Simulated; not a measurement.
Ba$_{2}$HfS$_{4}$: computed property card

Ba2HfS4:
```
Ba2HfS4
1.0
   -2.47310     2.47310     7.90161
    2.47310    -2.47310     7.90161
    2.47310     2.47310    -7.90161
Ba Hf S
2 1 4
Direct
  0.35782   0.35782   0.00000
  0.64218   0.64218   0.00000
  0.00000   0.00000   0.00000
  0.50000   0.00000   0.50000
  0.00000   0.50000   0.50000
  0.83788   0.83788   0.00000
  0.16212   0.16212   0.00000
```

Space group I4/mmm (No. 139); conventional cell a = 4.946 Å, b = 4.946 Å, c = 15.803 Å, α = 90.00°, β = 90.00°, γ = 90.00°.

Method: the unnamed program at the r²SCAN level (PAW). The cell and atoms are relaxed at this level. Other levels are named where they apply.

**Cell and energy**

```
Item                                                           Value
-----------------------------------------------------  -------------
Volume per atom                                             27.62 Å³
Density                                                   4.99 g/cm³
Formation energy from the elements (no fitted shifts)  -2.24 eV/atom
```

**Electronic structure**

```
Item                                                                             Result
------------------------------------------------  -------------------------------------
Band gap                                                             1.18 eV (indirect)
Valence-band maximum                                                               at X
Conduction-band minimum                                                            at Γ
Smallest direct gap on the standard path                                        1.33 eV
Electron effective mass                                               0.19 along x (mₑ)
Electron effective mass with spin–orbit coupling   0.18, 0.18, 19 mₑ (principal values)
Hole effective mass                               0.50, 0.93, 5.5 mₑ (principal values)
Hole effective mass with spin–orbit coupling      0.50, 0.93, 5.2 mₑ (principal values)
HSE06 gap on the r²SCAN cell                                                    1.65 eV
Gap with spin–orbit coupling                                                    1.17 eV
```

**Mechanics**

```
Item                                   Value
----------------------------------  --------
Bulk modulus (Birch–Murnaghan fit)  61.0 GPa
Pressure derivative B′                   4.6
```

**Charges**

```
Item                                            Value
-------------  --------------------------------------
Bader charges  Ba +1.53, Hf +2.25, S -1.37 to -1.29 e
```

The first step of the workflow began from a Materials Project structure, measured or hypothetical; the Crystallography Open Database copy checked does not list it. Whether it is the stable phase at ambient conditions was not checked. Symmetry was held in the r²SCAN relaxation; whether a distortion lowers the energy is not shown. The run is not spin-polarised. The references are the lowest solids computed at this level, not always the standard phases. Spin–orbit coupling is left out wherever it is not named.

Potentials: the later of the program's two PAW sets.
